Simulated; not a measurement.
# Notes on ThSi$_{2}$Pt$_{2}$

```xyz
5
Lattice="0.0000 4.2834 0.0000 4.2834 0.0000 0.0000 2.1417 2.1417 -4.9247" Properties=species:S:1:pos:R:3 pbc="T T T"
Si    2.1417    2.1417   -1.2312
Si    4.2834    4.2834   -3.6935
Pt    2.1417    4.2834   -2.4624
Pt    4.2834    2.1417   -2.4624
Th    0.0000    0.0000    0.0000
```

Level: r2SCAN, no spin polarisation; 500 eV; 9×9×9 Γ-centred mesh; fermi-dirac occupations (width 0.1 eV); the program, fixed geometry.

Q: Metal or insulator?

A: It is a metal, with about 2.4 states/eV a cell as the mean within 0.25 eV of the Fermi level, mostly Pt d (30 %), Th d (23 %) and Si p (23 %).

Q: How is the charge shared?

A: Bader charges in e: Th +1.96, Si +0.38, Pt -1.36. In the mean Th gives up most and Pt takes most.

Q: Which atom feels the largest force, and which way?

A: The largest is on Si1 (and as large on other atoms): 0.59 eV/Å, components (0.00, 0.00, 0.59). It makes 0° with the line to a nearest neighbour, Si2 at 2.46 Å, pointing towards it.

Q: What does the stress say?

A: The pressure is 0.1 GPa (compression positive), so with the atoms held at these fractions the cell is close to zero pressure.

Q: Is it stable against the elements?

A: -1.07 eV an atom against the elements' usual phases (free molecules for gases, crystals otherwise, with no correction for O₂ or N₂), so it is bound against them; other compounds may still compete. Relaxing would lower it.

Origin: a database entry at a rescaled volume.

The run behind this (5 atoms in its input) needed 55 s of wall time on one thread (processor not recorded). The program was a development build.
